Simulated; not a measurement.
# TlAt in the CsCl-type structure, explained

Level of theory: DFT, r²SCAN, scalar-relativistic, no spin polarisation; plane waves to 600 eV with PAW datasets, Γ-centred 6×6×6 mesh, 0.05 eV Gaussian smearing; PAW files: the program's generated set soft_2.

The cell came from substitution into a structure type; whether the compound takes it is for experiment to say.

The relaxed structure (symmetry read at 0.01 Å). The structure is cubic, space group Pm-3m (No. 221). Conventional cell: a = 4.328 Å, b = 4.328 Å, c = 4.328 Å, α = 90.00°, β = 90.00°, γ = 90.00°. Around Tl (site symmetry m-3m) lie 8 At at 3.75 Å. At (site symmetry m-3m) is surrounded by 8 Tl at 3.75 Å. (Neighbours are counted to 15 % beyond the shortest distance.)

Task: What kind of gap is it?

Result: It is indirect: 1.75 eV, against 2.00 eV for the smallest direct gap. Within 0.6 eV of the edges the projected states are 90 % At 6p at the top of the valence band and 93 % Tl 6p at the bottom of the conduction band. The lowest excitation takes an electron from At back to Tl, as in polar semiconductors.

Task: How ionic is it?

Result: Bader charges against formal ones: Tl +0.57 (+1), At −0.57 (−1). The cations give up 57 % of the formal charge; Bader charges stay under formal ones because the anions' density reaches into the cations' basins, the more so the higher the formal charge and the softer the anion.

Task: How stiff is it, in energy terms?

Result: B0·V0 = 19.1 GPa × 40.54 Å³ = 4.84 eV/atom sets the scale: near the minimum ΔE ≈ ½ B0 V0 x², with x = V/V0 − 1, and a pressure of 0.19 GPa squeezes the volume by about 1 %. At the ends of the curve: x = −4.0 % predicts 3.9 meV/atom and the run gives 4.3; x = +7.0 % predicts 11.8 meV/atom and the run gives 10.3. Compression costs more and expansion less than the parabola says, since the crystal stiffens as it shrinks; B0′ measures that.

Task: Which Debye temperature follows from the elastic moduli?

Result: K = 19.2 GPa and G = 8.0 GPa (Hill). With a density of 8.489 g/cm³ (mean mass 207.2 u, 40.53 Å³/atom), K = 19.20 and G = 8.05 GPa from the unrounded constants, v_l = √((K + 4G/3)/ρ) = 1880 m/s and v_t = √(G/ρ) = 970 m/s. The mean [(1/v_l³ + 2/v_t³)/3]^(−1/3) is 1090 m/s, and θ_D = (ħ/k_B)(6π²/V)^(1/3) v_m ≈ 94 K, with V the volume an atom.

All results together:

* Volume: 40.53 Å³/atom
* Band gap: 1.75 eV
* Smallest direct gap: 2.00 eV
* Bader charges: Tl 0.57; At -0.57 e
* Formation energy from the elements (0 K, uncorrected): -0.59 eV/atom
* Bulk modulus (Birch–Murnaghan): 19.1 GPa
* Pressure derivative B0′: 5.1
* Shear modulus (Hill): 8.0 GPa
* Young's modulus: 21 GPa
* Poisson's ratio: 0.32
* Elastically stable: yes

Semilocal functionals underestimate band gaps, commonly by a third or more. No spin–orbit coupling, a notable omission for heavy elements. The cutoff lies a little under the one recommended for one of the datasets.

Wall time of the runs with 2 atoms in the input, where recorded: r2SCAN single point (6 runs), 4.1 to 19 s each; r2SCAN elastic-constant run, 35 s. They ran on 2 threads of Intel Xeon Platinum 8259CL (Skylake/Cascade Lake). Launch command: `dft run input.yaml --threads 2 --pin off --max-ram 3072MiB --backend cpu --events-out ev --progress --plain --runs-dir out`. This isn't a like-for-like benchmark. The hosts were shared, and the program was a development build.
